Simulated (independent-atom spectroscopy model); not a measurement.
Calculated: angle-resolved photoelectron peak ratio of a uniform film on a substrate, with effective attenuation lengths from TPP-2M inelastic mean free paths (nominal band gaps) corrected for elastic scattering by the single-scattering albedo, Dirac-Hartree-Slater cross sections, magic-angle geometry in the dipole approximation. Angles are from the surface normal. Film HfO₂ (9.51 g/cm³) on Al₂O₃ (3.95 g/cm³), photon energy 1486.7 eV, peaks Hf 4d5/2 (film) and Al 2s (substrate).

Attenuation lengths: 1.66 nm for the film peak in the film, 1.76 nm for the substrate peak in the film and 2.81 nm in the substrate.

Q: The model is R = R∞·[1 − exp(−d/(L_f cos θ))]/exp(−d/(L_s cos θ)), with L_f and L_s the lengths of the film and substrate peaks in the film, and R∞ = 4.038 the ratio of the two bulk signals. How thick is the film?

```csv
emission angle (°),film/substrate ratio
0,2.17
10,2.21
20,2.35
30,2.59
40,3.03
45,3.36
50,3.81
55,4.45
```

A: d = 0.73 nm. At normal emission 1 − exp(−d/L_f) = 0.356 and exp(−d/L_s) = 0.660, which gives R ≈ 2.17.
